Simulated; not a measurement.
AlN:
```yaml
crystal:
  lattice:
    - [0.00000, 2.17110, 2.17110]
    - [2.17110, 0.00000, 2.17110]
    - [2.17110, 2.17110, 0.00000]
  atoms:
    - { symbol: Al, position: [0.00000, 0.00000, 0.00000] }
    - { symbol: N, position: [0.25000, 0.25000, 0.25000] }
```

This is the LDA-relaxed structure.

### Question
All from DFT-LDA with PAW potentials, unless another level is named. Estimate the electronic dielectric constant ε∞ (DFPT).

### Answer
4.54.

### Question
Next, the static dielectric constant ε0 (ions relaxed, cell fixed)?

### Answer
8.36.

### Question
Predict the Born charges (a third of the trace).

### Answer
Al +2.54, N -2.54 e.

Space group F-43m (zinc blende). The LDA relaxation kept the symmetry of its start.

Potentials: the earlier of the program's two PAW sets. The files were generated under PBE; for other functionals the program regenerates the frozen cores, and for LDA and PBEsol the local potential too.
